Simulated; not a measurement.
Mg:
```
Mg
1.0
    0.00000     4.12124     4.12124
    4.12124     0.00000     4.12124
    4.12124     4.12124     0.00000
Mg
6
Direct
  0.75000   0.75000   0.75000
  0.50000   0.50000   0.50000
  0.12500   0.62500   0.12500
  0.12500   0.12500   0.12500
  0.62500   0.12500   0.12500
  0.12500   0.12500   0.62500
```

Relaxed with PBEsol. Special points in fractions of this cell's reciprocal vectors: Γ (0.000, 0.000, 0.000); X (0.500, 0.000, 0.500); U (0.625, 0.250, 0.625); K (0.375, 0.375, 0.750); L (0.500, 0.500, 0.500); W (0.500, 0.250, 0.750).

**Question.** List the band energies nearest the Fermi level at these points for the unnamed program at the PBEsol level (PAW).

**Answer.** In eV from the Fermi level; about four levels below and three above (degenerate sets whole), none deeper than 8.9 eV; points with the same levels are listed once.

| k | below | above |
|---|---|---|
| Γ | -0.28 -0.07 -0.07 -0.07 | 1.55 1.55 1.83 1.83 1.83 |
| X | -2.59 -2.59 -2.47 -2.47 | 3.17 3.17 3.30 3.30 |
| U | -4.14 -2.33 -2.21 -0.27 | 1.51 1.60 2.27 2.27 |
| L | -0.92 -0.92 -0.91 -0.91 -0.42 | 2.56 2.93 2.93 |
| W | -3.87 -3.87 -0.26 -0.26 | 0.39 0.39 3.62 3.62 |

Space group Fd-3m. The start of the workflow was typed in or built on a structure type; neither database checked (COD, Materials Project) lists it. It is not the phase usual at ambient conditions (space group No. 194). Symmetry was held in the PBEsol relaxation; of distortions, only those at the zone centre were tested.

Potentials: the earlier of the program's two PAW sets. The files were generated under PBE; for other functionals the program regenerates the frozen cores, and for LDA and PBEsol the local potential too.
